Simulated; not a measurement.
Relaxed-ion elastic tensor of Yb (fcc (Cu type), space group No. 225) in GPa (Voigt order), PBEsol (plane waves, PAW); density 8.83 g/cm³, 32.56 Å³ per atom.

|  | 1 | 2 | 3 | 4 | 5 | 6 |
|---|---|---|---|---|---|---|
| 1 | 24.1 | 18.7 | 18.7 | 0.0 | 0.0 | 0.0 |
| 2 | 18.7 | 24.1 | 18.7 | 0.0 | 0.0 | 0.0 |
| 3 | 18.7 | 18.7 | 24.1 | 0.0 | 0.0 | 0.0 |
| 4 | 0.0 | 0.0 | 0.0 | 24.7 | 0.0 | 0.0 |
| 5 | 0.0 | 0.0 | 0.0 | 0.0 | 24.7 | 0.0 |
| 6 | 0.0 | 0.0 | 0.0 | 0.0 | 0.0 | 24.7 |

### Question
Is the crystal mechanically stable?

### Answer
Yes: the smallest eigenvalue of C is 5.5 GPa.

### Question
Work out the Voigt, Reuss and Hill averages.

### Answer
K_V = 20.5, K_R = 20.5, K_H = 20.5; G_V = 15.9, G_R = 5.9, G_H = 10.9 GPa.

### Question
Give Young's modulus, Poisson's ratio, Pugh's ratio and the universal anisotropy index.

### Answer
E = 9KG/(3K + G) = 27.8 GPa; ν = 0.27; K/G = 1.88 (ductile by the Pugh limit of 1.75); A_U = 5G_V/G_R + K_V/K_R − 6 = 8.60.

### Question
Estimate the sound speeds and the Debye temperature.

### Answer
v_l = √((K + 4G/3)/ρ) = 1990 m/s, v_t = √(G/ρ) = 1110 m/s, mean 1240 m/s; Θ = (h/k)(3n/4πV)^(1/3) v_m = 115 K.

### Question
Give the Zener ratio and Young's modulus along [100], [110] and [111].

### Answer
A = 2C44/(C11 − C12) = 9.06; 1/E = S11 − 2(S11 − S12 − S44/2)Γ with Γ = 0, 1/4, 1/3 gives 7.8, 21.7, 52.9 GPa.

### Question
Solve the Christoffel equation for the three sound speeds along [100], [110], [111].

### Answer
Eigenvalues of C_ijkl n_j n_l equal ρv². In km/s, slowest first: [100] 1.65, 1.67, 1.67; [110] 0.56, 1.67, 2.29; [111] 1.07, 1.07, 2.46.

Space group Fm-3m (fcc (Cu type)). Symmetry was held in the PBEsol relaxation. The workflow began spin-polarised and lost its moments. The volume lies over 15 % below that of the usual cell of this phase: another minimum, or an error of the functional. The 4f shell is in the valence. No Hubbard U is applied. As this level gives no gap, shear constants depend on the k-mesh and smearing (Fermi–Dirac, 0.1 eV here). Scalar-relativistic: spin–orbit coupling is off unless named, which matters more the heavier the elements.

Potentials: the later of the program's two PAW sets.
